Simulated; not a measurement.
Fields on a plane of YPd2Si2 (space group I4/mmm)

```
YPd2Si2
1.0
   -2.07704     2.07704     4.98975
    2.07704    -2.07704     4.98975
    2.07704     2.07704    -4.98975
Y Si Pd
1 2 2
Direct
  0.00000   0.00000   0.00000
  0.61681   0.61681   0.00000
  0.38319   0.38319   0.00000
  0.75000   0.25000   0.50000
  0.25000   0.75000   0.50000
```

The slice is a (100) plane (indices of the conventional cell) through the point (0.383, 0.383, 0.000) (fractional), spanned by u = [101] and v = [110] in vectors of this cell: u (4.15 Å) and v (9.98 Å, at 90° to u). It covers one period; positions are fractions (u, v).

Atoms on it: Y at (0.00, 0.62); Si at (0.00, 0.23); Si at (0.00, 0.00); Pd at (0.50, 0.87); Pd at (0.50, 0.37).

Level of theory: PBE (plane waves to 420 eV, PAW, scalar-relativistic). k mesh 16×16×16. Inside the PAW spheres the values are not all-electron values, and peaks at nuclei hang on which shells count as valence. YPd2Si2 is run without spin polarisation. YPd2Si2 was relaxed with its symmetry unable to fall.

```
|xxx20x02xx|
|xx1xxxxx1x|
|564xxxxx46|
|996xxxxx69|
|8872xxx278|
|1367545763|
|x006898600|
|xxx28982xx|
|xxx07970xx|
|xxx18981xx|
|xx0489840x|
|0047777740|
|67740x0477|
|997xxxxx79|
|785xxxxx58|
|x03xxxxx30|
|xx00xxx00x|
|xxx45454xx|
|xxx69996xx|
|xx0899980x|
|0169999961|
|xx3899983x|
|xxx69996xx|
|xxx57775xx|
```
Scale: ten equal steps from 3.00 (start of '0') to 11.02 (end of '9'), in the order '0123456789'. Values: electrostatic potential energy of an electron, from the cell's mean, in eV. The map has 10 points along u (one character each, u = 0 at the left) and 24 along v (v = 0 in the bottom row). Points within 1 Å of a nucleus are blanked (x), as the pseudised field means little there. Values under 3 eV are set to 3. The zero, the cell's mean, hangs on the PAW cores.

```
|x473232374|
|56435x5346|
|4424xxx424|
|12135x5312|
|0122454221|
|0012222210|
|7501222105|
|x960121069|
|xx8001008x|
|x980010089|
|9820222028|
|1002222200|
|0022333220|
|11235x5321|
|3324xxx423|
|55335x5335|
|3672454276|
|xx8522258x|
|xx7632367x|
|7775323577|
|9974212479|
|9875212578|
|x476323674|
|xx7632367x|
```
Scale: ten equal steps from 0.05 (start of '0') to 0.86 (end of '9'), in the order '0123456789'. Values: electron localisation function (ELF). The map has 10 points along u (one character each, u = 0 at the left) and 24 along v (v = 0 in the bottom row). Points within 0.5 Å of a nucleus are blanked (x), as the pseudised field means little there.
